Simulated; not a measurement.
InAgTe2:
Space group I-42d (No. 122); a = b = 6.5325 Å, c = 12.8280 Å, α = β = γ = 90.00°

```tsv
atom	site	symmetry	x	y	z
In	4b	-4..	0.0000	0.0000	0.5000
Te	8d	.2.	0.2498	0.2500	0.1250
Ag	4a	-4..	0.0000	0.0000	0.0000
```
(The calculation used a cell of 8 atoms; values per cell refer to that cell.)

Relaxed at zero pressure with HSE06 (plane waves, PAW).

Q: The volume is raised by 6 % and shape and atoms relax at that volume. What pressure results, and how do the axes share the change?

A: -2.0 GPa; a 2.0 %, b 2.0 %, c 1.9 %; the energy rises by 14 meV/atom.

Q: The gap sampled on the k-mesh is 0.98 eV before. And after?

A: 0.87 eV.

Q: Give the new structure.

A: 
Space group I-42d (No. 122); a = b = 6.663 Å, c = 13.070 Å, α = β = γ = 90.00°

```
atom  site  symmetry       x       y       z
----  ----  --------  ------  ------  ------
In      4b      -4..  0.0000  0.0000  0.5000
Te      8d       .2.  0.2532  0.2500  0.1250
Ag      4a      -4..  0.0000  0.0000  0.0000
```

The phase is kept; no other phase was compared at this pressure.

The HSE06 relaxation kept the symmetry of its start. No spin polarisation was allowed. Spin–orbit coupling is left out wherever it is not named.

Potentials: the later of the program's two PAW sets.
